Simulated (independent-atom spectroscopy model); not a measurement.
**Microprobe k-ratios of BeBr₂**

Material: BeBr₂, density 3.492 g/cm³ (from a cell in the Crystallography Open Database). Simulated microprobe data: single-scattering Monte Carlo (8000 tracks, Dirac elastic cross sections, Joy-Luo stopping), k-ratios against notional pure-element standards, absorption on the way out, no fluorescence or Coster-Kronig feeding. H to Be give no line.

Beam 15 keV at normal incidence, take-off angle 40°.

```
 line  mass share (%)  k-ratio  k / mass fraction  escaping fraction  mean depth (nm)
Br Lα            94.7    0.942               1.00               0.77              510
```

Run: 0.42 s of CPU time on 1 thread of Intel(R) Xeon(R) Processor @ 2.60GHz (shared host), peak memory 0.87 GiB. The time includes the standards where they had not yet been cached.
